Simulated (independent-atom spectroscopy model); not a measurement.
**Li₅Sn₂: electron backscattering and penetration**

Material: Li₅Sn₂, density 3.513 g/cm³ (from a cell in the Crystallography Open Database). Simulated by single-scattering Monte Carlo in a thick homogeneous target (6000 tracks per energy, so values carry statistical noise): Dirac partial-wave elastic cross sections of free atoms and continuous slowing down by the Joy-Luo formula, without straggling or secondary electrons. Tracks are followed down to 3 % of the beam energy or 100 eV, whichever is larger.

Input settings:

```yaml
task: "sem"
elements: ["Li", "Sn"]
counts: [5, 2]
density: 3.513   # g/cm^3
beam_energy: [2, 10, 25]   # keV
tilt: 30   # deg
```

Beam tilt 30° from the normal.

```
beam (keV)  backscatter coefficient  mean exit energy / beam energy  depth holding 99 % of tracks (nm)  median deposition depth (nm)  radius holding 90 % of exits (nm)
         2                     0.36                            0.70                                 80                            22                                 40
        10                     0.39                            0.73                                880                           250                                480
        25                     0.41                            0.74                               3800                          1100                               2200
```

Run: 1.2 s of CPU time on 1 thread of Intel(R) Xeon(R) Processor @ 2.60GHz (shared host), peak memory 0.87 GiB.
